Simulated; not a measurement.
A scan (energy against volume; even scaling of the relaxed cell, symmetry kept) gave these values. All values below come from PBEsol (plane waves to 420 eV, PAW, scalar-relativistic).

- Bulk modulus B₀ (third-order Birch-Murnaghan fit): 31.7 GPa
- Pressure derivative B₀′ (fit): 4.8
- Equilibrium volume of the fit: 43.76 Å³/atom

Q: Of these crystals, all scanned alike, which one is it?
A. GaAs (space group Pa-3)
B. Sn (open sodalite-type framework with four neighbours per atom, not bcc; space group Im-3m)
C. Ga₂Au (fluorite type, space group Fm-3m)
D. LaTiO₃ (cubic perovskite)

A: B, Sn (space group Im-3m). The others have, for the bulk modulus: LaTiO3 200 GPa, Ga2Au 86.9 GPa, GaAs 67.0 GPa

All were relaxed with their symmetry unable to fall. At this level the bands of GaAs touch or barely overlap. LaTiO3 is run without spin polarisation and with no Hubbard U. Sn was placed on the sites of a sodalite-type framework, far more open than bcc; in this space group it isn't among the measured cells at hand, so whether it has been observed is unchecked; the measured ambient cells at hand have space group No. 141 or 227. Spin-orbit coupling is left out. This is one of several known forms of LaTiO3; the measured ambient cells at hand have space group No. 62. This structure of GaAs comes from the Materials Project and wasn't matched to a measured cell, so whether it has been observed is unchecked; the measured ambient cells at hand have space group No. 216.

(Under strain, the slope of the energy per volume gives the stress and its curvature an elastic modulus.)
